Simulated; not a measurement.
Stability checks on a candidate for BeF2

It was reached by relaxing an invented guess, and it needn't be the stable form of this composition.

These are results of an electronic-structure code, DFT PBE, scalar-relativistic, plane waves, PAW, not measurements. Settings of the last relaxation (12-atom cell): 420 eV, 6×6×4 k points, Gaussian smearing of 0.02 eV, no spin polarisation.

```
Be F
1.0
     4.85703    0.00000    0.00000
    -2.36525    4.25433    0.00000
    -0.15456   -0.29498    8.09605
Be F
4 8
Direct
  0.31357 0.65019 0.06271
  0.68846 0.35151 0.56275
  0.35214 0.68418 0.43753
  0.64631 0.31377 0.93701
  0.28519 0.70732 0.25056
  0.98858 0.38963 0.98820
  0.41310 0.96202 0.97097
  0.56150 0.53668 0.03984
  0.47129 0.44056 0.45800
  0.61349 0.01100 0.50924
  0.04349 0.58360 0.53372
  0.62288 0.36953 0.74945
```

The zero of energy is the elements' standard structures at the same level (F₂ as a molecule); no fitted shifts are applied.

Problem. These tests were run: energy against the elements; phonons on a 2×2×1 q mesh; elastic tensor. What do they show?

Solution.

```json
{"test": "energy against the elements", "result": "−3.255 eV/atom"}
{"test": "phonons on a 2×2×1 q mesh", "result": "no imaginary mode on the mesh, but the interpolation dips to 50i cm⁻¹ between its points"}
{"test": "elastic tensor", "result": "least eigenvalue 5 GPa"}
```

It fails none of these tests outright. Whether a mixture of other phases lies lower isn't tested here. Undecided within the accuracy: phonons on a 2×2×1 q mesh.

The run for the phonons used a 6×6×4 k mesh. The run for the elastic tensor used a 6×6×4 k mesh.

Wall time of the runs with 12 atoms in the input, where recorded: PBE single point, 3.4 s; PBE cell relaxation, 1.9 min. They ran on 4 threads of Intel Xeon Platinum 8259CL (Skylake/Cascade Lake). Launch command: `dft run input.yaml --threads 4 --pin off --max-ram 8192MiB --backend cpu --events-out ev --progress --plain --runs-dir out`. The times give a sense of scale, and aren't a controlled comparison. The hosts were shared, so the times are rough. The program was a development build.
